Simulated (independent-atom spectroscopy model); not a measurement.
**Simulated characterisation of MoBr₃**

Density 4.855 g/cm³ (from a cell in the Crystallography Open Database); formula mass 336 g/mol; mass fractions Mo 28.6 %, Br 71.4 %.

**Photon attenuation.** Calculated by the mixture rule from the Elam, Ravel and Sieber tables (narrow beam).

```tsv
hν (keV)	μ/ρ (cm²/g)	half-value layer (mm)	photo (%)	coherent (%)	incoherent (%)
2.23	2060	0.000693	99.7	0.3	0.0
3.19	1241	0.00115	99.6	0.4	0.0
8.048	107.4	0.0133	97.7	2.3	0.1
10	59.59	0.0240	96.6	3.3	0.1
17.48	59.07	0.0242	98.2	1.7	0.2
50	5.057	0.282	93.5	4.1	2.4
59.54	3.131	0.456	91.1	5.0	3.9
176	0.2453	5.82	47.1	9.3	43.6
300	0.1241	11.5	19.7	6.6	73.7
661.7	0.07202	19.8	4.3	2.4	93.3
```

**Electron-excited X-ray lines.** Line intensities are computed for a thin foil, without absorption or detector efficiency. Only a fixed set of main lines is modelled (Kα, Kβ; from Sc Lℓ, Lη, Lα, Lβ1-4,6,15, Lγ1-3; from Gd Mα and Mβ, which are rough), and Siegbahn partners within 80 eV are merged at their weighted mean. Lines under 0.5 % are left out.

Conditions: 200 keV beam, spectrum up to 40 keV.

Peaks as energy (keV) (assignment, relative intensity): 1.293 (Br Lℓ, 4.3), 1.339 (Br Lη, 1.6), 1.481 (Br Lα1,2, 100.0), 1.523 (Br Lβ6, 0.50), 1.526 (Br Lβ1, 43.0), 1.598 (Br Lβ3,4, 5.8), 2.016 (Mo Lℓ, 1.3), 2.293 (Mo Lα1,2, 35.2), 2.395 (Mo Lβ1, 12.7), 2.467 (Mo Lβ3,4, 2.8), 2.518 (Mo Lβ2,15, 1.2), 11.908 (Br Kα1,2, 70.2), 13.290 (Br Kβ1,3, 10.7), 13.469 (Br Kβ2, 0.81), 17.374 (Mo Kα2, 5.3), 17.479 (Mo Kα1, 10.1), 19.601 (Mo Kβ1,3, 2.6).

**Electron mean free paths.** Calculated: TPP-2M for λ, Dirac partial waves of free atoms for elastic scattering, and the effective attenuation length L = λ(1 − 0.738 ω), ω being the single-scattering albedo. The TPP-2M gap parameter is set to 0, which shortens the paths if the solid is an insulator. Both formulas are extrapolated above 2 keV.

TPP-2M valence count per formula unit: 27; free-electron plasmon energy 18.0 eV.

| energy (eV) | inelastic λ (nm) | elastic (nm) | transport (nm) | albedo | attenuation length (nm) |
| --- | --- | --- | --- | --- | --- |
| 200 | 0.702 | 0.625 | 1.72 | 0.290 | 0.552 |
| 211 | 0.724 | 0.641 | 1.77 | 0.290 | 0.569 |
| 700 | 1.61 | 1.15 | 4.61 | 0.259 | 1.30 |
| 1200 | 2.42 | 1.53 | 8.75 | 0.217 | 2.03 |
| 1400 | 2.73 | 1.66 | 10.6 | 0.204 | 2.32 |
| 2600 | 4.47 | 2.36 | 24.6 | 0.154 | 3.96 |
| 5000 | 7.66 | 3.52 | 63.8 | 0.107 | 7.05 |
| 10000 | 13.7 | 5.56 | 186 | 0.069 | 13.0 |

**Photoelectron survey.** Simulated survey. Each area is atoms × Dirac-Hartree-Slater cross section × dipole angular factor (unpolarised light) × TPP-2M mean free path, with flat transmission and tabulated elemental binding energies, so there are no chemical shifts. The TPP-2M gap parameter is set to 0, which shortens the paths if the solid is an insulator. Listed are full shells bound by more than 14 eV, with kinetic energy above 150 eV and area above 1 % of the strongest (a doublet is listed only if both partners pass the cuts on binding and kinetic energy, and then whole if its stronger partner passes 1 %); Auger lines and the 2s levels of N, O and F are left out, and shallow levels are bands in real solids.

Conditions: photon energy 1486.7 eV, 60° between source and analyser.

| binding energy (eV) | assignment | relative intensity |
| --- | --- | --- |
| 27.0 | Br 4s | 6.3 |
| 35.5 | Mo 4p3/2 | 9.4 |
| 37.6 | Mo 4p1/2 | 4.9 |
| 63.2 | Mo 4s | 4.8 |
| 69.0 | Br 3d5/2 | 52.2 |
| 70.0 | Br 3d3/2 | 35.9 |
| 182.0 | Br 3p3/2 | 100.0 |
| 189.0 | Br 3p1/2 | 51.6 |
| 227.9 | Mo 3d5/2 | 53.0 |
| 231.1 | Mo 3d3/2 | 36.5 |
| 257.0 | Br 3s | 45.7 |
| 394.0 | Mo 3p3/2 | 52.7 |
| 411.6 | Mo 3p1/2 | 26.5 |
| 506.3 | Mo 3s | 19.8 |
